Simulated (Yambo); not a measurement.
Yambo run on FeP4 (space group C222_1, No. 20). The wavefunctions are PBEsol (Quantum ESPRESSO, PseudoDojo norm-conserving, 90 Ry, scalar-relativistic) ones on a 2×2×2 mesh (36 occupied bands); a = b = 5.6718 Å, c = 5.5221 Å, α = β = 90.00°, γ = 127.91°.

Yambo input:

```
gw0
dyson
el_el_corr
HF_and_locXC
ppa
em1d
EXXRLvcs= 90 Ry
VXCRLvcs= 360 Ry
Chimod= "HARTREE"
% BndsRnXp
 9 | 213 |
%
NGsBlkXp= 7 Ry
% LongDrXp
 1.0 | 1.0 | 1.0 |
%
PPAPntXp= 27.2114 eV
% GbndRnge
 1 | 213 |
%
GTermKind= "BG"
DysSolver= "n"
ExtendOut
% QPkrange
 5 | 5 | 36 | 37 |
 6 | 6 | 37 | 37 |
%
```

k points by index: 5 = (-0.5, -0.5, 0), 6 = (-0.5, -0.5, -0.5).

The o-*.qp file then holds:

```
#    K-point    Band    Eo [eV]    E [eV]    E-Eo [eV]    Vxc [eV]    Vnlxc [eV]    Sc|Eo [eV]    Sc|E [eV]    dSc/dw|Eo [eV]    Re(Z)    Im(Z)
#
    5    36    0.000000    0.466565    0.466565    -20.79486    -23.40898    3.239597    3.080684    -9.270264    0.745889    -0.001580
    5    37    1.086450    1.919770    0.833320    -21.52502    -16.94483    -3.466395    -3.746870    -9.157574    0.748200    -0.001537
    6    37    0.929440    1.622806    0.693366    -18.81604    -15.23106    -2.672956    -2.891609    -8.580187    0.760271    -0.001488
```
(The two width columns are left out.) Convergence of these settings isn't established.

Geometry of the Materials Project entry, not relaxed at this level.

The runs are not spin-polarised; magnetic order was not tried.
